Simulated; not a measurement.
Question: ZrAg in space group P4/nmm (No. 129; Zr on 2c, Ag on 2c) is relaxed with the unnamed program at the PBE level (PAW). What lattice parameters of the conventional cell result?

Answer: a = 3.495 Å, c = 6.645 Å.

Question: Give the free coordinates with the occupied sites.

Answer: In one choice of origin and axes:

| atom | site | symmetry | x | y | z |
|---|---|---|---|---|---|
| Zr | 2c | 4mm | 0.5000 | 0.0000 | 0.1431 |
| Ag | 2c | 4mm | 0.0000 | 0.5000 | 0.3854 |

The workflow started from a Materials Project entry (that database holds measured and hypothetical structures alike); the Crystallography Open Database files this formula in space group No. 129, but the cells were not matched. Whether it is the stable phase at ambient conditions was not checked. The cell was relaxed with PBE under the symmetry of its start; its stability against distortions is not shown here. No spin polarisation was allowed. Axis ratios of metals converge slowly with the k-mesh, so a and c are less sure than the volume.

Potentials: the later of the program's two PAW sets.
